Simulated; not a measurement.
According to PBE in a plane-wave PAW code, C in the hexagonal phase (P6_3/mmc; C on 6h) relaxes to a = 4.457 Å, c = 2.530 Å.

It is gapped at this level: 2.28 eV (direct). The valence maximum lies at Γ and the conduction minimum at Γ. The electron mass is 0.14, 0.14, 1.2 mₑ (principal values).

The bulk modulus is 315 GPa.

The start of the workflow was typed in or built on a structure type. Its sites differ from those of the usual phase in this space group: another stacking or structure type. The PBE relaxation kept the symmetry of its start; whether a distortion lowers the energy is not shown.

Potentials: the later of the program's two PAW sets.
